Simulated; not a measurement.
Bi$_{2}$Te$_{3}$ (Bi2Te3 type, space group R-3m)

```
CELL_PARAMETERS angstrom
      2.15783     1.24582     9.87406
     -2.15783     1.24582     9.87406
      0.00000    -2.49164     9.87406
ATOMIC_POSITIONS crystal
  Bi 0.40072 0.40072 0.40072
  Bi 0.59928 0.59928 0.59928
  Te 0.00000 0.00000 0.00000
  Te 0.20741 0.20741 0.20741
  Te 0.79259 0.79259 0.79259
```

Scan: atom 1 (Bi, nearest neighbour Te at 3.036 Å; its periodic images, 4.32 Å or more away, move with it) is displaced along Cartesian z, direction (0.000, 0.000, 1.000) in Cartesian axes, by s. The other atoms stay.

The numbers are results of PBEsol-D3(BJ) (plane waves to 420 eV, PAW, scalar-relativistic), not measurements. k mesh 7×7×7 (Γ-centred), Fermi-Dirac smearing 0.05 eV. E stands for the smeared free energy. Compression counts positive. Bi2Te3 was relaxed with its symmetry unable to fall. Spin-orbit coupling is left out, though Bi and Te are heavy. The PAW data are the program's earlier set. The zero of ΔE is the undisplaced structure.

| s (Å) | P (GPa) | ΔE (meV/cell) |
|---|---|---|
| -0.300 | 0.04 | 329 |
| -0.240 | -0.10 | 213 |
| -0.180 | -0.17 | 120 |
| -0.120 | -0.18 | … |
| -0.060 | -0.12 | 13 |
| 0.000 | 0.01 | 0 |
| 0.060 | 0.19 | 14 |
| 0.120 | 0.44 | … |
| 0.180 | 0.74 | 124 |
| 0.240 | 1.11 | … |
| 0.300 | 1.52 | 343 |

Question: Fill in the missing entries.

Answer: 
- -0.120, ΔE (meV/cell): 54
- 0.120, ΔE (meV/cell): 55
- 0.240, ΔE (meV/cell): 220

(A displaced cell: forces are minus the slopes of the energy, force constants its curvatures, and phonons follow from these.)
